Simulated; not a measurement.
YSiNO$_{2}$ in space group P4/mmm (No. 123; Y on 1b, Si on 1c, N on 1d, O on 2f) at seven volumes, plane-wave PAW PBEsol, shape and atoms relaxed at each. One row is withheld.

| V (Å³/atom) | P (GPa) | gap on the k-mesh (eV) |
|---|---|---|
| 8.570 | 29.34 | 1.42 |
| 8.853 | 17.99 | 1.46 |
| 9.135 | 8.29 | 1.48 |
| 9.418 | 0.00 | 1.51 |
| 9.700 | -7.09 | 1.53 |
| 9.983 | ? | ? |
| 10.265 | -18.31 | 1.32 |

Question: Fit the shown pressures and predict the withheld one.

Answer: P = (3/2)B₀(x^(7/2) − x^(5/2))[1 + (3/4)(B′ − 4)(x − 1)] with x = (V₀/V)^(2/3). Least squares on the six rows gives V₀ = 9.418 Å³/atom, B₀ = 255 GPa, B′ = 4.21. At V = 9.983, x = 0.9619 and P = -13.14 GPa. The run itself gave -13.14 GPa.

Question: Do the same for the gap.

Answer: A parabola in y = ln(V/V₀) gives E_g = 1.51 + (-0.5)y + (-18)y² eV; at y = 0.0583 that is 1.42 eV. The run gave 1.51 eV, so one smooth curve does not hold; the edges may move to other bands or points.

The start of the workflow was typed in or built on a structure type; neither database checked (COD, Materials Project) lists it. COD files the formula under space group No. 15, 63, so this cell is another polymorph or a model. Its standing as an ambient phase is unchecked. Symmetry was held in the PBEsol relaxation. At this level the phase is dynamically unstable (imaginary phonons). The run is not spin-polarised. Spin–orbit coupling is left out wherever it is not named.

Potentials: the earlier of the program's two PAW sets. The files were generated under PBE; for other functionals the program regenerates the frozen cores, and for LDA and PBEsol the local potential too.
